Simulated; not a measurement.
W$_{3}$N (A15 (Cr3Si type), Pm-3n) at seven volumes, plane-wave PAW PBEsol, scaled uniformly. One row is withheld.

```csv
V (Å³/atom),P (GPa)
12.447,30.62
12.858,18.77
13.268,8.67
13.678,0.00
14.089,-7.38
14.499,-13.67
14.909,?
```

Problem. Fit the shown pressures and predict the withheld one.

Solution. Third-order Birch–Murnaghan: P = (3/2)B₀(x^(7/2) − x^(5/2))[1 + (3/4)(B′ − 4)(x − 1)] with x = (V₀/V)^(2/3). Least squares on the six rows gives V₀ = 13.679 Å³/atom, B₀ = 265.8 GPa, B′ = 4.22. At V = 14.909, x = 0.9442 and P = -19.09 GPa. The run itself gave -19.05 GPa.

The start of the workflow was typed in or built on a structure type; neither database checked (COD, Materials Project) lists it. Whether it is the stable phase at ambient conditions was not checked. The PBEsol relaxation kept the symmetry of its start. At this level the phase is dynamically unstable (imaginary phonons). The workflow began spin-polarised and lost its moments. Its formation energy is positive at this level, so the cell may be metastable or incomplete. Spin–orbit coupling is left out wherever it is not named.

Potentials: the earlier of the program's two PAW sets. The files were generated under PBE; for other functionals the program regenerates the frozen cores, and for LDA and PBEsol the local potential too.
